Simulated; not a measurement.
Consider the following.

CuSnF6:
```cif
data_CuF6Sn
_chemical_formula_sum 'Cu1 Sn1 F6'
_space_group_name_H-M_alt 'P 1'
_space_group_IT_number 1
_cell_length_a 5.50014
_cell_length_b 5.02329
_cell_length_c 5.08080
_cell_angle_alpha 62.076
_cell_angle_beta 61.272
_cell_angle_gamma 64.711
loop_
_space_group_symop_operation_xyz
  'x, y, z'
loop_
_atom_site_label
_atom_site_type_symbol
_atom_site_fract_x
_atom_site_fract_y
_atom_site_fract_z
_atom_site_occupancy
Cu1 Cu 0.00000 0.00000 0.00000 1
Sn1 Sn 0.50000 0.50000 0.50000 1
F1 F 0.24820 0.24348 0.88894 1
F2 F 0.75180 0.75652 0.11106 1
F3 F 0.73554 0.40561 0.73477 1
F4 F 0.26446 0.59439 0.26523 1
F5 F 0.24838 0.87882 0.62692 1
F6 F 0.75162 0.12118 0.37308 1
```
The run is spin-polarised, in the one order tried: ferromagnetic.

This is the r²SCAN-relaxed structure.

Q: All from r²SCAN in a plane-wave PAW code, unless another level is named. Give the Bader charges.

A: Cu +1.49, Sn +2.86, F -0.73 to -0.72 e.

Q: Give the net moment.

A: 0.13 μB per atom.

Space group P-1. The first step of the workflow began from a Materials Project structure, measured or hypothetical; the Crystallography Open Database files this formula in space group No. 2, but the cells were not matched. Whether it is the stable phase at ambient conditions was not checked. The cell was relaxed with r²SCAN under the symmetry of its start; whether a distortion lowers the energy is not shown. The final state is ferromagnetic, the only order run, not a proven ground state. The cell computed holds one magnetic atom, so no antiferromagnetic order was within reach. Other orbital occupations within this spin state were not tried. No Hubbard U is applied. Spin–orbit coupling is left out wherever it is not named.

Potentials: the later of the program's two PAW sets.
